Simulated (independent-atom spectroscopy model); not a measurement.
**TlAgI₂: microprobe k-ratios**

Material: TlAgI₂, density 7.057 g/cm³ (from a cell in the Crystallography Open Database). k-ratios are calculated against notional pure-element standards by Monte Carlo with 8000 tracks; absorption is included, secondary fluorescence is not, and H to Be give no line.

Beam 20 keV at normal incidence, take-off angle 52.5°.

| line | mass share (%) | k-ratio | k / mass fraction | escaping fraction | mean depth (nm) |
| --- | --- | --- | --- | --- | --- |
| Tl Mα | 36.1 | 0.316 | 0.88 | 0.68 | 400 |
| Ag Lα | 19.1 | 0.163 | 0.86 | 0.68 | 390 |
| I Lα | 44.8 | 0.391 | 0.87 | 0.76 | 370 |

Run: 0.86 s of CPU time on 1 thread of Intel(R) Xeon(R) Processor @ 2.60GHz (shared host), peak memory 0.87 GiB. The time includes the standards where they had not yet been cached.
